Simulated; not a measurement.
Sn2TeO3: balancing the decomposition

Theory: DFT PBE, scalar-relativistic, plane waves, PAW. All cells share a 420 eV cutoff and Γ-centred k meshes spaced about 0.3 Å⁻¹ or finer (0.25 for metals, 2π included). No spin polarisation.

Energies over the elements count from the elements' standard structures at the same level (O₂ as a molecule), with no fitted energy shifts. The references include grey tin.

All energies are static (0 K, no zero-point motion). No dispersion correction is applied, so the spacing and binding between layers, chains or molecules are poorly described (Sn2TeO3 P3m1). These runs have no spin–orbit coupling, which can matter for Te. The reference form of Te is held partly by dispersion forces, which this level lacks.

A trial structure of Sn2TeO3 (reached from: a cell proposed by chemical analogy; relaxed: space group P3m1 (No. 156), a = 3.274 Å, c = 13.624 Å) has a formation energy of -0.955 eV/atom. At its composition the lowest mixture among the elements and 13 reference phases computed alike (others may be missing) consists of these:

```tsv
phase	source	ΔE_f (eV/atom)
Te (solid)	element	0.000
SnO2 (P4_2/mnm)	Materials Project	-1.612
SnTe (Fm-3m)	Materials Project	-0.288
```

Question: Write the balanced decomposition and find its energy per atom, per formula unit and per mole of formula units.

Answer: Balancing Sn, Te and O gives 2 Sn2TeO3 → Te + 3 SnO2 + SnTe. The left side holds 12 atoms, and the products take 1/12 (Te), 9/12 (SnO2) and 2/12 (SnTe) of them. The mixture therefore lies at 1/12 × (0.000) + 9/12 × (-1.612) + 2/12 × (-0.288) = -1.257 eV/atom. The reaction energy is -1.257 − (-0.955) = -0.302 eV/atom. Times 6 atoms that is -1.812 eV per Sn2TeO3, and times 96.485 it is -175 kJ per mole of Sn2TeO3. Decomposition is downhill, so the trial structure is unstable against this mixture.
